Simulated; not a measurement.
The elements of this relaxed trial crystal are hidden behind letters.

```
lattice vectors (Å)
   3.4336    0.0000    0.0000
  -1.7168    2.9736    0.0000
   0.0000    0.0000    8.2625
fractional positions
X 0.3333 0.6667 0.3287
X 0.6667 0.3333 0.6713
Z 0.0000 0.0000 0.0000
```

The calculation used DFT PBE, scalar-relativistic, plane waves, PAW, and for the lanthanide a 4f-in-core norm-conserving potential. Settings of the last relaxation (3-atom cell): 690 eV, 18×18×6 k points, Gaussian smearing of 0.10 eV, no spin polarisation.

- Space group: P-3m1 (No. 164)
- Conventional cell: a = 3.434 Å, c = 8.263 Å
- Volume per atom: 28.12 Å³
- Density: 7.13 g/cm³
- Energy over the elements: +0.03 eV/atom
- Gap on the 18×18×6 mesh of the 3-atom cell: 0 eV (a metal)

Energies are uncorrected and count from the elements' standard states at the same level.

Question: X is a lanthanide and Z is an s-block element of period 3. Which elements are they?

Answer: X = Tm, Z = Mg, so the formula is Tm2Mg. Density times volume gives a mean mass of 7.13 × 28.12/1.6605 = 120.7 u per atom, and this set has 120.7 u. Among the elements that the hints allow, noble gases aside, only these give it. Tm is surrounded by 3 Mg at 3.36 Å and 9 Tm at 3.43–3.46 Å; Mg is surrounded by 6 Tm at 3.36 Å and 6 Mg at 3.43 Å.

Symmetry constrained the relaxation, so the result can be a saddle point.

The lanthanide is trivalent by construction, without f bands, f moments or other valences. The reference runs of the other elements, and any phases without the lanthanide, used 420 eV, which shifts energies against them by under 10 meV/atom. The lanthanide's reference is the lowest of its hcp, dhcp and fcc cells.

Wall time of the runs with 3 atoms in the input, where recorded: PBE single point, 4.1 s; PBE cell relaxation (2 runs), 32 s to 5.5 min each. They ran on one thread of Intel Xeon at 2.5 GHz (Skylake/Cascade Lake). Launch command: `dft run input.yaml --threads 1 --pin off --max-ram 2560MiB --backend cpu --events-out ev --progress --plain --runs-dir out`. Each time covers all that its run computed. The hosts were shared, so the times are rough. The program was a development build.
